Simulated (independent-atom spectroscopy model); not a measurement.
# SmSn₂: electron backscattering and penetration

Material: SmSn₂, density 7.889 g/cm³ (from a DFT-relaxed cell). Monte Carlo simulation with 6000 electron tracks, free-atom Dirac elastic cross sections and the Joy-Luo stopping power; no straggling, secondaries or channelling.

Input settings:

```yaml
task: "sem"
elements: ["Sm", "Sn"]
counts: [1, 2]
density: 7.889   # g/cm^3
beam_energy: [7, 20, 25]   # keV
tilt: 30   # deg
```

Beam tilt 30° from the normal.

```csv
beam (keV),backscatter coefficient,mean exit energy / beam energy,depth holding 99 % of tracks (nm),median deposition depth (nm),radius holding 90 % of exits (nm)
7,0.44,0.75,240,65,130
20,0.46,0.76,1200,330,650
25,0.47,0.76,1700,480,950
```

Run: 1.3 s of CPU time on 1 thread of Intel(R) Xeon(R) Processor @ 2.60GHz (shared host), peak memory 0.87 GiB.
